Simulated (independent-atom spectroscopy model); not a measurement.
Electron backscattering and penetration of Mg₂MnWO₆

Material: Mg₂MnWO₆, density 5.602 g/cm³ (from a DFT-relaxed cell). Simulated by single-scattering Monte Carlo in a thick homogeneous target (6000 tracks per energy, so values carry statistical noise): Dirac partial-wave elastic cross sections of free atoms and continuous slowing down by the Joy-Luo formula, without straggling or secondary electrons. Tracks are followed down to 3 % of the beam energy or 100 eV, whichever is larger.

Beam tilt 30° from the normal.

| beam (keV) | backscatter coefficient | mean exit energy / beam energy | depth holding 99 % of tracks (nm) | median deposition depth (nm) | radius holding 90 % of exits (nm) |
| --- | --- | --- | --- | --- | --- |
| 2 | 0.30 | 0.67 | 45 | 13 | 24 |
| 20 | 0.37 | 0.73 | 1600 | 480 | 910 |
| 30 | 0.37 | 0.72 | 3200 | 930 | 1800 |

Run: 1.2 s of CPU time on 1 thread of Intel(R) Xeon(R) Processor @ 2.60GHz (shared host), peak memory 0.87 GiB.
